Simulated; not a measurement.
In the unnamed program at the PBE level (PAW), BN in the hexagonal phase (P6_3mc; B on 2a, B on 2b, N on 2a, N on 2b) relaxes to a = 2.559 Å, c = 8.409 Å. B on 2a has 4 nearest neighbours from 1.57 Å (tetrahedral); B on 2b has 4 nearest neighbours from 1.57 Å (tetrahedral); N on 2a has 4 nearest neighbours from 1.57 Å (tetrahedral); N on 2b has 4 nearest neighbours from 1.57 Å (tetrahedral). Against the elements it lies at -1.16 eV/atom, with no fitted shifts.

It is gapped at this level: 5.50 eV (indirect). The valence maximum lies at Γ and the conduction minimum at M (3 equivalent valleys). The screened hybrid HSE06 puts the gap at 6.88 eV. Electrons at the band edge weigh 0.36, 0.51, 0.80 mₑ (principal values).

An equation-of-state fit gives a bulk modulus of 371 GPa. The relaxed-ion elastic constants in GPa are C11 = 913, C12 = 131, C13 = 67.0, C33 = 984, C44 = 340. The elastic constants imply a Debye temperature near 1890 K. Perturbation theory gives ε∞ = 4.60 (xx = yy), 4.70 (zz). Letting the ions move raises it to ε0 = 6.84 (xx = yy), 7.14 (zz). Born charges are B +1.88 to +1.91, N -1.90 to -1.89 e. The phonon dispersion is stable (no imaginary branch). Without the LO–TO term the highest mode at Γ lies at 1224 cm⁻¹. Bader charges are B +2.16, N -2.17 to -2.16 e.

A made-up cell: these elements were put on the sites of a structure type. Its sites differ from those of the usual phase in this space group: another stacking or structure type. The cell was relaxed with PBE under the symmetry of its start. The references are the lowest solids computed at this level, not always the standard phases (solids in place of the gases).

Potentials: the later of the program's two PAW sets.
